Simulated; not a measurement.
MgZn₃S₄ in space group Pm (No. 6; Pearson symbol mP8) at seven volumes, PBEsol (plane waves, PAW), shape and atoms relaxed at each. One row is withheld.

| V (Å³/atom) | P (GPa) | gap on the k-mesh (eV) |
|---|---|---|
| 18.226 | 8.36 | 2.69 |
| 18.827 | ? | ? |
| 19.428 | 2.35 | 2.42 |
| 20.029 | 0.00 | 2.30 |
| 20.630 | -2.00 | 2.18 |
| 21.231 | -3.70 | 2.06 |
| 21.832 | -5.15 | 1.95 |

Fit the shown pressures and predict the withheld one.

P = (3/2)B₀(x^(7/2) − x^(5/2))[1 + (3/4)(B′ − 4)(x − 1)] with x = (V₀/V)^(2/3). Least squares on the six rows gives V₀ = 20.029 Å³/atom, B₀ = 72.1 GPa, B′ = 4.36. At V = 18.827, x = 1.0421 and P = 5.11 GPa. The run itself gave 5.11 GPa.

Do the same for the gap.

A parabola in y = ln(V/V₀) gives E_g = 2.30 + (-4.1)y + (1)y² eV; at y = -0.0619 that is 2.55 eV. The run gave 2.55 eV.

The first step of the workflow began from a Materials Project structure, measured or hypothetical; the Crystallography Open Database copy checked does not list it. With Mg and Zn taken as one species the cell has the higher symmetry P6_3mc, so it may be an ordered model of a mixed-site phase. Whether it is the stable phase at ambient conditions was not checked. The PBEsol relaxation kept the symmetry of its start; of distortions, only those at the zone centre were tested.

Potentials: the later of the program's two PAW sets.
